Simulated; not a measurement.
# Which starts lead to the lowest Si₃B cell?

These are results of DFT PBE, scalar-relativistic, plane waves, PAW, not measurements. The screen uses 420 eV, coarse Γ-centred meshes (up to 0.6 Å⁻¹ on the start cell), Gaussian smearing of 0.2 eV, tolerances of 0.08 eV/Å and 0.8 GPa and 16 steps at most, with the symmetry of each start kept. No spin polarisation. Energies are free energies per atom, good to about 0.1 eV/atom between metallic cells, end volumes are rough, and groups of ends are read at 0.1 Å.

The candidates are structure types from databases with the species swapped, cells proposed by chemical analogy and random cells on Wyckoff sites, with guessed sizes.

```csv
#,made from,sites,V start (Å³/atom)
1,random sites (R-3m),Si 9e; B 3b,12.8
2,CrO3 cell (Ama2),"Si 4b, 4b, 4a; B 4b",17.8
3,YAu3 cell (Pmmn),"Si 4e, 2b; B 2a",12.6
4,proposed by analogy (P-4m2),"Si 2g, 1c; B 1a",16.0
5,random sites (Pm-3m),Si 3d; B 1b,14.5
6,NiIr3 cell (I4/mmm),"Si 4d, 2b; B 2a",13.6
7,random sites (Pm-3m),"Si 6f; B 1a, 1b",12.8
8,random sites (P6/mmm),Si 3g; B 1b,16.2
9,random sites (Pm-3m),Si 3c; B 1a,14.8
10,proposed by analogy (Pnma),"Si 4c, 8d; B 4c",12.7
11,random sites (P6mm),Si 3c; B 1a,13.5
12,InPd3 cell (P4/mmm),"Si 1c, 2e; B 1a",12.6
13,proposed by analogy (R-3m),"Si 6c, 6c, 6c; B 6c",16.0
14,random sites (P-62m),Si 3f; B 1a,16.3
15,Sb3Au cell (Im-3m),Si 6b; B 2a,13.6
16,VW3 cell (Fm-3m),"Si 8c, 4b; B 4a",12.4
17,proposed by analogy (Cmcm),"Si 4c, 8f; B 4c",12.7
18,Mg3Zn cell (P-6m2),"Si 1a, 2i; B 1b",16.4
19,random sites (P4/mmm),"Si 4m, 2g; B 2e",13.7
20,HgPb3 cell (P4/mmm),"Si 2h, 1b; B 1a",13.1
21,random sites (P-6m2),Si 3j; B 1b,14.1
```

Question: Which candidates end lowest after the short relaxation, and how do the others rank?

Answer: The lowest end has space group P-4m2 (No. 115) and 16.1 Å³/atom; only candidate 4 reaches it. The lowest start before relaxing, candidate 4, is that one.

| # | E start (eV/atom) | E end (eV/atom) | end group | V end (Å³/atom) | finished | same end as |
| --- | --- | --- | --- | --- | --- | --- |
| 4 | 0.30 | 0.00 | P-4m2 | 16.1 | yes | - |
| 13 | 0.42 | 0.12 | R-3m | 16.6 | yes | - |
| 3 | 0.73 | 0.27 | Pmmn | 13.7 | stopped early | - |
| 10 | 0.53 | 0.27 | Pnma | 13.0 | yes | - |
| 2 | 1.38 | 0.30 | Ama2 | 15.9 | yes | - |
| 21 | 2.07 | 0.32 | P-6m2 | 16.5 | yes | - |
| 18 | 1.01 | 0.33 | P-6m2 | 13.1 | yes | - |
| 14 | 0.95 | 0.40 | P-62m | 13.5 | yes | - |
| 17 | 0.52 | 0.44 | Cmcm | 12.4 | yes | - |
| 15 | 0.54 | 0.54 | Im-3m | 13.7 | yes | - |
| 20 | 0.76 | 0.62 | P4/mmm | 12.2 | yes | - |
| 1 | 1.17 | 0.66 | R-3m | 17.0 | yes | - |
| 8 | 2.54 | 0.71 | P6/mmm | 13.1 | stopped early | - |
| 6 | 0.83 | 0.77 | I4/mmm | 12.2 | yes | - |
| 12 | 0.79 | 0.77 | P4/mmm | 12.3 | yes | - |
| 11 | 6.53 | 0.78 | P6/mmm | 12.8 | stopped early | - |
| 9 | 0.90 | 0.79 | Pm-3m | 12.3 | yes | 12 |
| 5 | 0.88 | 0.79 | Pm-3m | 12.2 | yes | 12 |
| 16 | 0.83 | 0.83 | Fm-3m | 12.6 | yes | - |
| 19 | 14.45 | 1.02 | P4/mmm | 40.1 | yes | - |
| 7 | 6.27 | 1.80 | Pm-3m | 33.1 | yes | - |

Energies count from the lowest end; groups are read at 0.1 Å. Cells stopped early, at the step cap or the time limit, are upper bounds. Ends are matched loosely, so a merged end can be a slightly distorted copy, and ends listed apart can be strained forms of one structure.

The runs shown took about 8.1 CPU minutes on Arm Neoverse V2, a shared host. Some types were kept out of the candidates beforehand, so the set may lack a known form.
